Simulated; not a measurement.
**RaS (CsCl-type structure)**

The computed numbers are results of PBE, scalar-relativistic (no spin polarisation) in a plane-wave PAW code at 600 eV, 6×6×6 k-mesh, Gaussian smearing of 0.05 eV. The datasets are the program's generated set soft_2.

```
Ra S
1.0
     3.94609    0.00000    0.00000
     0.00000    3.94609    0.00000
     0.00000    0.00000    3.94609
Ra S
1 1
Direct
  0.00000 0.00000 0.00000
  0.50000 0.50000 0.50000
```

This is a trial structure: the heavier alkaline earths' oxides and chalcogenides take the rock-salt structure.

Elastic constants come from the stress of slightly strained cells with relaxed atoms, in GPa, Voigt order xx, yy, zz, yz, xz, xy in the Cartesian frame of the vectors above.

```
109.2   8.3   8.3   0.0   0.0   0.0
  8.3 109.2   8.3   0.0   0.0   0.0
  8.3   8.3 109.2   0.0   0.0   0.0
  0.0   0.0   0.0  10.4   0.0   0.0
  0.0   0.0   0.0   0.0  10.4   0.0
  0.0   0.0   0.0   0.0   0.0  10.4
```

**Question.** Work out the Voigt, Reuss and Hill moduli.

**Answer.** Voigt: K = (C11 + C22 + C33 + 2(C12 + C13 + C23))/9 = 42 GPa, G = (C11 + C22 + C33 − C12 − C13 − C23 + 3(C44 + C55 + C66))/15 = 26 GPa. Reuss, from the compliances S = C⁻¹: K = 42 GPa, G = 15.2 GPa. Hill means: K = 42 GPa, G = 21 GPa.

**Question.** And Young's modulus, Poisson's ratio, Pugh's ratio and the anisotropy?

**Answer.** E = 9KG/(3K + G) = 54 GPa, ν = (3K − 2G)/(6K + 2G) = 0.29, K/G = 2.01 (over the 1.75 that Pugh's rule, made for metals, takes as the line between brittle and ductile), universal anisotropy index 5G_V/G_R + K_V/K_R − 6 = 3.7. The eigenvalues of C are 10.4, 10.4, 10.4, 101, 101, 126 GPa, all positive.

**Question.** What sound velocities and Debye temperature follow for a polycrystal?

**Answer.** With a density of 6.974 g/cm³ (mean mass 129.0 u, 30.72 Å³/atom), K = 41.9 and G = 20.80 GPa from the unrounded constants, v_l = √((K + 4G/3)/ρ) = 3160 m/s and v_t = √(G/ρ) = 1730 m/s. The mean [(1/v_l³ + 2/v_t³)/3]^(−1/3) is 1930 m/s, and θ_D = (ħ/k_B)(6π²/V)^(1/3) v_m ≈ 180 K, with V the volume an atom. This is the low-temperature, elastic estimate.

For a cubic crystal three numbers say it all: C11 = 109.2, C12 = 8.3, C44 = 10.4 GPa. K = (C11 + 2C12)/3 = 41.9 GPa. The two shear moduli are C44 and C′ = (C11 − C12)/2 = 50.5 GPa, so Zener's ratio C44/C′ is 0.21: the crystal is stiffest along ⟨100⟩ and softest along ⟨111⟩. The Cauchy pressure C12 − C44 is -2.1 GPa; pair forces would make it zero if every atom sat on a centre of inversion, as here.

The equation of state, an independent route, gives B0 = 42 GPa, against 42 GPa here.

Cost: 13 s on 2 threads of Arm Neoverse V1, with other jobs on the host, peak memory 0.5 GiB.

For elements this heavy, spin–orbit coupling would shift levels and gaps; it isn't included here.
